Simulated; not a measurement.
Raman lines of transverse zone-centre modes from plane-wave PAW r²SCAN:

ω (cm⁻¹): 695 (vs), 695 (s), 736 (m)

Which of these materials gives this?
(A) LiBr, rock salt
(B) BeO, wurtzite
(C) Cu2Se, F-43m (Cu on 4c, Cu on 4b, Se on 4a)

B, BeO, wurtzite

Space group P6_3mc (wurtzite). The cell was relaxed with r²SCAN under the symmetry of its start; phonons on a q-mesh show no instability.

Potentials: the later of the program's two PAW sets.
